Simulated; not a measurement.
**How much do the gradients of MgV2PbO2F8 depend on the method?**

Cell: a Materials Project structure (computed, not necessarily an observed phase), ions relaxed with PBE at fixed cell.

```
CELL_PARAMETERS angstrom
5.47101 0.00000 0.00000
-2.67485 6.07410 0.00000
-0.75668 -2.51205 7.30068
ATOMIC_POSITIONS crystal
Mg 0.00000 0.00000 0.50000
V 0.38834 0.70934 0.28482
V 0.61166 0.29066 0.71518
Pb 0.00000 0.00000 0.00000
O 0.28577 0.43607 0.18186
O 0.71423 0.56393 0.81814
F 0.27717 0.83369 0.11616
F 0.72283 0.16631 0.88384
F 0.76024 0.89432 0.24775
F 0.23976 0.10568 0.75225
F 0.62256 0.79408 0.51936
F 0.37744 0.20592 0.48064
F 0.11827 0.74476 0.41014
F 0.88173 0.25524 0.58986
```

Atom numbers follow the list; atoms alike are taken as one site, whose name carries the number of the first.

First run. Level of theory: DFT, PBE, plane waves and PAW, scalar-relativistic, collinear spin, 420 eV cutoff, Γ-centred 4×4×3 k-points, Fermi–Dirac smearing 0.02 eV. Start moments as typed (μB): 0 1 -1 0 0 0 0 0 0 0 0 0 0 0 by atom.

```tsv
site	atom	V_zz (10²¹ V/m²)	η	m (μB)
Mg	1	1.33	0.99	0.00
V	2	6.28	0.59	0.68
Pb	4	-15.19	0.37	0.00
O	5	-1.05	0.88	-0.07
F7	7	9.94	0.22	0.01
F9	9	7.40	0.68	0.00
F11	11	7.63	0.21	0.01
F13	13	9.77	0.41	0.02
```

Second run. The same atoms and settings, except that a Hubbard term is added (U = 2.1 eV on V d).

Problem. Given the first result, estimate the second.

Solution. 

```tsv
site	atom	V_zz	η	change of V_zz	m (μB)
Mg	1	1.33	0.98	0.00	0.00
V	2	6.11	0.62	-0.17	0.70
Pb	4	-15.18	0.39	+0.01	0.00
O	5	1.42	0.77	–	-0.08
F7	7	9.89	0.25	-0.05	0.01
F9	9	7.25	0.70	-0.15	0.00
F11	11	7.52	0.22	-0.11	0.01
F13	13	9.72	0.43	-0.05	0.01
```

The largest change of V_zz along a kept axis is on V, from 6.28 to 6.11. The whole tensor moves most on Pb, by 0.51 along its most changed direction. In per cent, |V_zz| changes by 0 on Mg, -3 on V, 0 on Pb, -2 to -1 on F (all sites that start above 0.5, bar those whose gradient vanishes or changes sign or whose main axis turns by over 40°). On O the largest principal value lies along another axis in the second run, so the two V_zz can't be compared directly.

Spin–orbit coupling is left out, which by the program's warning shifts gradients at and beside heavy atoms such as Pb by some per cent, and by up to a factor of two. The magnetic order is the one that the run reached from its start moments, not necessarily the measured one.

Run times: of two timed runs behind this (inputs of 14 atoms), the shorter needed 3.3 min of wall time and the longer 3.9 min, on one thread of Arm Neoverse V2. Launch command: `dft run input.yaml --threads 1 --pin off --max-ram 3072MiB --backend cpu --events-out ev --progress --plain --runs-dir out`. The hosts were shared, and the program was a development build.
